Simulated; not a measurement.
Relaxed NbP (NbAs type, space group I4_1md):

```
NbP
1.0
   -1.67354     1.67354     5.71338
    1.67354    -1.67354     5.71338
    1.67354     1.67354    -5.71338
Nb P
2 2
Cartesian
  0.00000   0.00000  11.41851
  0.00000   1.67354   2.84843
  0.00000   0.00000   4.76180
  1.67354   0.00000   1.90510
```

Scan: atom 4 (P, nearest neighbour Nb at 2.542 Å; its periodic images, 3.3 Å or more away, move with it) is displaced along Cartesian x, direction (1.000, 0.000, 0.000) in Cartesian axes, by s. The other atoms stay.

Method: PBE (plane waves to 420 eV, PAW, scalar-relativistic). k mesh 16×16×16 (Γ-centred), Fermi-Dirac smearing 0.05 eV. The energy includes the smearing's −TS. With partly filled bands, energies and forces of such displacements shift with the k mesh and the smearing. At this level the bands of NbP touch or barely overlap. NbP is run without spin polarisation. NbP was placed on the NbAs prototype; in this space group it isn't among the measured cells at hand, so whether it has been observed is unchecked. NbP was relaxed with its symmetry unable to fall. ΔE is measured from the undisplaced structure. The last digit holds for this mesh only.

| s (Å) | ΔE (meV/cell) |
|---|---|
| -0.760 | 3943.1 |
| -0.608 | 2569.9 |
| -0.456 | 1430.0 |
| -0.304 | withheld |
| -0.152 | 145.7 |
| 0.000 | 0.0 |
| 0.152 | 145.7 |
| 0.304 | withheld |
| 0.456 | 1430.0 |
| 0.608 | 2569.9 |
| 0.760 | 3943.1 |

**Question.** Fit an even polynomial form (powers 2, 4, 6) to the given rows and predict ΔE at s = -0.304.

**Answer.** Least squares on the 9 given rows: ΔE = (6511)·s² + (2364)·s⁴ + (-3150)·s⁶, in meV/cell with s in Å; root-mean-square residual 3.04 meV/cell. At -0.304 the fit gives 619.4 meV/cell; the calculation gives 613.7 meV/cell, so the interpolation is off by 5.7 (+0.9 %). The quadratic term alone would give 601.7 meV/cell.

(A displaced cell: forces are minus the slopes of the energy, force constants its curvatures, and phonons follow from these.)
